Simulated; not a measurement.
**Polymorphs of Fe2PbO**

Level of theory: DFT PBE, scalar-relativistic, plane waves, PAW. All cells share a 420 eV cutoff and Γ-centred k meshes spaced at most about 0.3 Å⁻¹ (about 0.25 or finer for metals, 2π included). Spin is collinear in cells that carry moments; the others ran without spin or lost their moments.

Formation energies are uncorrected and refer to the elements' standard structures at the same level (O₂ as a molecule).

All energies are static (0 K, no zero-point motion). Only the structures computed here compete, so a lower one can exist. For metals, differences of a few meV/atom aren't resolved. These runs have no spin–orbit coupling, which can matter for Pb. No Hubbard U is applied to the 3d shell of Fe. The magnetic state reached may not be the lowest.

Invented guesses were relaxed alike, and ends that match in structure, energy and magnetic state were merged. ΔE counts from the first row. Coordination counts Fe or Pb atoms around O (for each partner element, those within 1.25 times its shortest distance or 1.15 times the sum of covalent radii, where it is the nearest in units of that sum or under 1.3; a plus sign parts groups by distance over the sum of covalent radii). The ends were matched against large subsets of the Crystallography Open Database and the Materials Project, so a missing match doesn't prove that a structure is unreported.

| # | reached from | type and space group | atoms | Å³/atom | coordination | ΔE (meV/atom) | gap on mesh (eV) | moments | in databases |
| --- | --- | --- | --- | --- | --- | --- | --- | --- | --- |
| 1 | ZnSnSb2 type (P-4m2), changed on relaxing | P4/mmm (No. 123) | 4 | 16.1 | O 4 | 0 | 0.00 | parallel, 2.2 μB | no match |
| 2 | ZnSnSb2 type (P-4m2), changed on relaxing | Pmm2 (No. 25) | 8 | 16.3 | O 4 | 13 | 0.00 | opposed, 2.1 μB | no match |
| 3 | ZnSnSb2 type (P-4m2), changed on relaxing | P4/mmm (No. 123) | 4 | 15.7 | O 4 | 79 | 0.00 | opposed, 1.9 μB | no match |
| 4 | Pr2BiN type (P4/nmm) | P4/nmm (No. 129) | 8 | 16.0 | O 5 | 134 | 0.00 | parallel, 2.7 μB | no match |
| 5 | random cell | I4/mmm (No. 139) | 4 | 15.4 | O 2+4 | 136 | 0.00 | parallel, 2.6 μB | no match |
| 6 | ZnSnSb2 type (P-4m2), changed on relaxing | P4/mmm (No. 123) | 4 | 14.5 | O 4 | 176 | 0.00 | none | no match |

The lowest: Space group P4/mmm (No. 123), tetragonal, a = 3.759 Å, c = 4.547 Å. Fe is surrounded by 2 O at 1.88 Å, 4 Fe at 2.66 Å and 4 Pb at 2.95 Å; Pb is surrounded by 8 Fe at 2.95 Å; O is surrounded by 4 Fe at 1.88 Å. Its energy over the elements is −0.25 eV/atom. It lies below the elements, which doesn't yet make it stable against other compounds or structures. An observed structure of this formula, if there is one, may be missing.

```
Fe Pb O
1.0
     3.75877    0.00000    0.00000
     0.00000    3.75877    0.00000
     0.00000    0.00000    4.54702
Fe Pb O
2 1 1
Direct
  0.00000 0.50000 0.00000
  0.50000 0.00000 0.00000
  0.50000 0.50000 0.50000
  0.00000 0.00000 0.00000
```

The second: Fe on its first site is surrounded by 2 O at 1.84–1.88 Å, 2 Fe at 2.49 Å, 2 Fe at 2.80 Å and 4 Pb at 3.00 Å; Fe on its second site has 2 O at 1.89 Å, 2 Fe at 2.49 Å, 2 Fe at 2.80 Å, 2 Pb at 2.90 Å and 2 Pb at 3.08 Å; around Pb lie 8 Fe at 2.90–3.08 Å; O has 4 Fe at 1.84–1.89 Å. Counting Fe or Pb atoms around O, the first and the second both have O 4. The first is the arrangement of the second with parallel moments up to 2.2 μB. Cells relaxed within their symmetry can be saddle points. Some candidate types were left out of the draw beforehand, so a known form may be missing.
